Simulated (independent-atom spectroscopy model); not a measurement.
Calculated for a thin film: kinematic factor at the mean atomic weight, Rutherford cross section in the laboratory frame with L'Ecuyer screening, area = atoms × cross section. Energy loss, isotope splitting and nuclear resonances are left out, resolution is ideal, and atoms about as light as the ion give no peak. Conditions: 1.5 MeV ⁴He ions, scattering angle 120°.

Task: Which composition gives this spectrum?

| energy (keV) | relative intensity |
| --- | --- |
| 1067 | 7.4 |
| 1209 | 3.5 |
| 1414 | 100.0 |

In this model the signal per atom, relative to the largest, is 0.0443 for the peak at 1067, 0.104 for the peak at 1209, 1.00 for the peak at 1414.

A. Tl₂FeCl₅
B. Tl₃Fe₂Cl₁₀
C. Tl₂Fe₃Cl₁₀
D. Tl₃FeCl₅

Result: D. Assignments: 1067 Cl, 1209 Fe, 1414 Tl. Intensity over signal per atom gives Cl 7.4/0.0443 ≈ 170, Fe 3.5/0.104 ≈ 33, Tl 100.0/1.00 ≈ 100, in the ratio 5 : 1 : 3.
